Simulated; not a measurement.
YbSi₂:
```
YbSi2
1.0
    0.00000     3.22964     3.22964
    3.22964     0.00000     3.22964
    3.22964     3.22964     0.00000
Yb Si
1 2
Direct
  0.00000   0.00000   0.00000
  0.25000   0.25000   0.25000
  0.75000   0.75000   0.75000
```

Relaxed with PBE. Special points in fractions of this cell's reciprocal vectors: Γ (0.000, 0.000, 0.000); X (0.500, 0.000, 0.500); U (0.625, 0.250, 0.625); K (0.375, 0.375, 0.750); L (0.500, 0.500, 0.500); W (0.500, 0.250, 0.750).

Problem. List the band energies nearest the Fermi level at these points for PBE in a plane-wave PAW code.

Solution. In eV from the Fermi level; about four levels below and three above (degenerate sets whole), none deeper than 8.9 eV; points with the same levels are listed once.

```json
[
 {"k": "Γ", "below": "-0.60 -0.60 -0.60 -0.41", "above": "2.30 2.30 3.22 3.22 3.22"},
 {"k": "X", "below": "-0.59 -0.59 -0.55 -0.47 -0.47", "above": "1.40 1.72 1.72"},
 {"k": "U", "below": "-0.59 -0.59 -0.56 -0.56 -0.46", "above": "0.74 1.77 2.87"},
 {"k": "L", "below": "-0.60 -0.59 -0.59 -0.26", "above": "0.57 0.57 0.87"},
 {"k": "W", "below": "-0.59 -0.58 -0.57 -0.57", "above": "0.00 0.00 1.81"}
]
```

Space group Fm-3m (fluorite). The cell is a constructed one: a structure type filled with these elements; neither database checked (COD, Materials Project) lists it. COD files the formula under space group No. 191, so this cell is another polymorph or a model. Its standing as an ambient phase is unchecked. The PBE relaxation kept the symmetry of its start; whether a distortion lowers the energy is not shown. The workflow began spin-polarised and lost its moments. The 4f shell is in the valence. No Hubbard U is applied. Spin–orbit coupling is left out wherever it is not named.

Potentials: the later of the program's two PAW sets.
